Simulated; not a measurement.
An input:

Input:
```yaml
crystal:
  lattice:
    - [4.6386345185, 0.0, 0.0]
    - [0.0, 4.6386345185, 0.0]
    - [0.0, 0.0, 3.061813365]
  atoms:
    - { symbol: Mg, position: [0.0, 0.0, 0.0] }
    - { symbol: Mg, position: [0.5, 0.5, 0.5] }
    - { symbol: F, position: [0.3033888949, 0.3033888949, 0.0] }
    - { symbol: F, position: [0.1966111051, 0.8033888949, 0.5] }
    - { symbol: F, position: [0.6966111051, 0.6966111051, 0.0] }
    - { symbol: F, position: [0.8033888949, 0.1966111051, 0.5] }
kpoints:
  mp_grid: { grid: [6, 6, 9] }
basis: { xc_grid: 2 }
hamiltonian:
  xc: pbesol
  pseudopotentials: { kind: paw }
scf:
  occupations: { method: gaussian, width: 0.01 }
relax:
  f_tol: 0.002
  max_steps: 60
  cell: { stress_tol: 0.03 }
output: { eigenvalues: true }
```

### Question
How many symmetry operations and irreducible k-points will the run report?

### Answer
16 operations, 50 of 324 k-points.

### Question
With a cutoff of 420 eV, how many plane waves at Γ?

### Answer
1259.

It took around 13 core-seconds (rough) on shared server cores.

Space group P4_2/mnm (rutile). The PBEsol relaxation kept the symmetry of its start.

Potentials: the later of the program's two PAW sets.

The program is a plane-wave DFT code.
